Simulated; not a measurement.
## AgSb₂ and its competing phases

Level of theory: DFT PBE, scalar-relativistic, plane waves, PAW. Settings: cutoff 420 eV, Γ-centred meshes spaced at most about 0.3 Å⁻¹, and about 0.25 Å⁻¹ or finer for metals (2π included), Gaussian smearing. No spin polarisation.

Formation energies are uncorrected and refer to the elements' standard structures at the same level.

All energies are static (0 K, no zero-point motion). Spin–orbit coupling, which can matter for Sb, is left out.

The competitors are the elements and 1 reference phase of this chemical system (from databases or known types: Ag3Sb), relaxed at the same level; other known phases may be missing.

The candidate was reached from: Ag between sheets of the Sb type, stage 1.

```
CELL_PARAMETERS angstrom
4.43781 0.00000 0.00000
0.00000 4.43781 0.00000
0.00000 0.00000 4.17205
ATOMIC_POSITIONS crystal
Ag 0.00000 0.00000 0.50000
Sb 0.00000 0.50000 0.00000
Sb 0.50000 0.00000 0.00000
```

Question: Where does it stand against these competitors?

Answer: Not stable. Its formation energy is 0.162 eV/atom. The lowest competing mixture at this composition is this:

```csv
phase,space group,source,share of atoms,ΔE_f (eV/atom)
Ag,-,element,0.3333,-0.0048
Sb,-,element,0.6667,-0.0015
```

The lowest database cells of Ag (-0.0048) and Sb (-0.0015) lie slightly below the reference, hence the non-zero entries.

The mixture lies at -0.003 eV/atom, and the candidate lies 165 meV/atom above it. The candidate matches no cell in the subsets of the Crystallography Open Database and the Materials Project at hand. It is metastable at best. Whether it is a true minimum wasn't tested by phonons.
